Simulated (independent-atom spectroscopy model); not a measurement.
## MgHg₄Te₅: electron backscattering and penetration

Material: MgHg₄Te₅, density 6.672 g/cm³ (from a DFT-relaxed cell). Monte Carlo simulation with 6000 electron tracks, free-atom Dirac elastic cross sections and the Joy-Luo stopping power; no straggling, secondaries or channelling.

Beam tilt 45° from the normal.

| beam (keV) | backscatter coefficient | mean exit energy / beam energy | depth holding 99 % of tracks (nm) | median deposition depth (nm) | radius holding 90 % of exits (nm) |
| --- | --- | --- | --- | --- | --- |
| 2 | 0.50 | 0.74 | 54 | 13 | 27 |
| 15 | 0.54 | 0.79 | 900 | 240 | 500 |
| 20 | 0.54 | 0.80 | 1400 | 390 | 760 |

Run: 0.90 s of CPU time on 1 thread of Intel(R) Xeon(R) Processor @ 2.60GHz (shared host), peak memory 0.87 GiB.
